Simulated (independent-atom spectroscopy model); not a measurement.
# X-ray reflectivity of InP / GaP / Si

Model calculation of the specular X-ray reflectivity by Parratt recursion with Névot-Croce roughness and Henke factors; no beam divergence or background; θ is the grazing angle of incidence, not 2θ. Photon energy 8047.8 eV; layers from the top.

```
layer  density (g/cm³)  thickness (nm)  roughness of its top (nm)
  InP              4.1            12.4                       0.39
  GaP             3.58            11.6                       0.44
   Si             2.33       substrate                       0.36
```

```tsv
θ (°)	log₁₀ R
0.09	-0.03
0.13	-0.04
0.17	-0.06
0.21	-0.09
0.25	-0.19
0.29	-0.56
0.33	-1.09
0.37	-1.20
0.41	-1.59
0.45	-2.22
0.49	-2.15
0.53	-2.08
0.57	-2.32
0.61	-2.61
0.65	-2.58
0.69	-2.59
0.73	-2.85
0.77	-3.32
0.81	-3.28
0.85	-3.07
0.89	-3.13
0.93	-3.39
0.97	-3.54
1.01	-3.44
1.05	-3.47
1.09	-3.76
1.13	-4.15
1.17	-3.95
1.21	-3.76
1.25	-3.83
1.29	-4.10
1.33	-4.23
1.37	-4.11
1.41	-4.13
1.45	-4.41
1.49	-4.77
1.53	-4.54
1.57	-4.34
1.61	-4.40
1.65	-4.67
```

The reflectivity stays below one half from 0.29° on. Away from its ends the grid shows 7 minima deeper than 0.02 in log₁₀ R, and log₁₀ R is -4.7 at 1.65°.
